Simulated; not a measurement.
The relaxed structure here is a generated cell of Te: the first start was made by placing the elements on the sites of a structure type, and the end was not matched to a known phase here, so it may be hypothetical. Known forms of Te include space group No. 152.

One stationary structure of Te. Space group P2₁/m (No. 11). Level of theory: PBE (plane waves to 420 eV, PAW, scalar-relativistic).

```cif
data_Te2
_chemical_formula_sum 'Te2'
_space_group_name_H-M_alt 'P 1'
_space_group_IT_number 1
_cell_length_a 4.07043
_cell_length_b 4.18722
_cell_length_c 4.79144
_cell_angle_alpha 90.000
_cell_angle_beta 115.150
_cell_angle_gamma 90.000
loop_
_space_group_symop_operation_xyz
  'x, y, z'
loop_
_atom_site_label
_atom_site_type_symbol
_atom_site_fract_x
_atom_site_fract_y
_atom_site_fract_z
_atom_site_occupancy
Te1 Te 0.81658 0.25000 0.10152 1
Te2 Te 0.18342 0.75000 0.89848 1
```

For Te, the volume per atom is 36.96 Å³ and the density is 5.73 g/cm³. The band gap comes out as zero (metallic) and the density of states at the Fermi level comes out as about 0.29 states/eV/atom (0.05 eV Fermi–Dirac broadening, 13×11×11 k-mesh). The shortest distances is Te–Te 2.97 Å and the k-mesh is 13×11×11.

Band energies at high-symmetry points (eV from the Fermi level; labels of this space group; no spin-orbit coupling), from −5 eV up to 4.4 eV:

```csv
point,energies
Γ,-3.75 -3.08 -1.65 -1.10 2.08 2.93 3.45
Z,-2.19 -2.19 -0.97 -0.97 0.30 0.30
D,-3.75 -3.75 -1.22 -1.22 0.62 0.62
B,-3.47 -3.47 -3.31 0.30 2.00 2.34 3.61
A,-3.26 -2.66 -1.68 -1.03 -0.31 1.06 4.18
E,-1.41 -1.41 1.85 1.85
C2,-1.45 -1.45 1.64 1.64
Y2,-3.10 -3.06 -1.92 -0.71 0.00 0.65
```

No spin polarisation in the result.

The run could not lose the symmetry of its start: the end is stationary, and may be a saddle point rather than a minimum.

It was reached from a disturbed copy of a P4/nmm (No. 129) cell, against which it lies -0.01 eV/atom.
